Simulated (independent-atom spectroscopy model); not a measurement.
# Electron backscattering and penetration of AgIO₃

Material: AgIO₃, density 5.658 g/cm³ (from a DFT-relaxed cell). Monte Carlo simulation with 6000 electron tracks, free-atom Dirac elastic cross sections and the Joy-Luo stopping power; no straggling, secondaries or channelling.

Beam tilt 70° from the normal.

| beam (keV) | backscatter coefficient | mean exit energy / beam energy | depth holding 99 % of tracks (nm) | median deposition depth (nm) | radius holding 90 % of exits (nm) |
| --- | --- | --- | --- | --- | --- |
| 2 | 0.57 | 0.75 | 41 | 7.9 | 26 |
| 5 | 0.59 | 0.80 | 150 | 35 | 97 |
| 50 | 0.63 | 0.83 | 6500 | 1700 | 3700 |

Run: 1.1 s of CPU time on 1 thread of Intel(R) Xeon(R) Processor @ 2.60GHz (shared host), peak memory 0.87 GiB.
